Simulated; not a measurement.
MnS: collinear spin orders tried at one geometry (relaxed with PBE), each a single point on a coarse k-mesh and not all checked for lower states; spin gives the starting moment in μB.

A:
```yaml
crystal:
  lattice:
    - [1.99704, 1.15299, 6.52229]
    - [-1.99704, 1.15299, 6.52229]
    - [0.00000, -2.30598, 6.52229]
  atoms:
    - { symbol: Mn, position: [0.00000, 0.00000, 0.00000], spin: 4.6 }
    - { symbol: S, position: [0.37500, 0.37500, 0.37500], spin: 0.3 }
    - { symbol: Mn, position: [0.50000, 0.50000, 0.50000], spin: -4.6 }
    - { symbol: S, position: [0.87500, 0.87500, 0.87500], spin: -0.3 }
```

B:
```yaml
crystal:
  lattice:
    - [3.99407, 0.00000, 0.00000]
    - [0.00000, 3.99407, 0.00000]
    - [0.00000, 0.00000, 5.64847]
  atoms:
    - { symbol: Mn, position: [0.00000, 0.00000, 0.00000], spin: 4.6 }
    - { symbol: S, position: [0.00000, 0.50000, 0.25000], spin: 0.3 }
    - { symbol: Mn, position: [0.50000, 0.50000, 0.50000], spin: -4.6 }
    - { symbol: S, position: [0.50000, 0.00000, 0.75000], spin: -0.3 }
```

C:
```yaml
crystal:
  lattice:
    - [0.00000, 2.82424, 2.82424]
    - [2.82424, 0.00000, 2.82424]
    - [2.82424, 2.82424, 0.00000]
  atoms:
    - { symbol: Mn, position: [0.00000, 0.00000, 0.00000], spin: 4.6 }
    - { symbol: S, position: [0.25000, 0.25000, 0.25000], spin: 0.3 }
```

### Question
Rank these by energy (lowest first), as PBE in a plane-wave PAW code gives it.

### Answer
B (0 meV/atom), A (29 meV/atom), C (134 meV/atom)

Largest site moments (Löwdin): A 4.44, B 4.40, C 4.60 μB.

All three cells are zinc-blende MnS (browneite, space group F-43m, No. 216), with the atoms on their cubic sites. The workflow started from an entry of the Crystallography Open Database (COD), which files the formula under space group No. 186, 216, 225. Antiferromagnetic order can lower the cubic symmetry, here to I-4m2 in the later relaxation. Its standing as an ambient phase is unchecked. Symmetry was held in the PBE relaxation, as lowered by the spin order; its stability against distortions is not shown here. The runs shown start from the moments given; the last run of the workflow is antiferromagnetic, chosen from 3 collinear starts compared on coarse meshes (ties went to the first, and starts can fall back to one state), not a proven ground state. No Hubbard U is applied.

Potentials: the later of the program's two PAW sets.
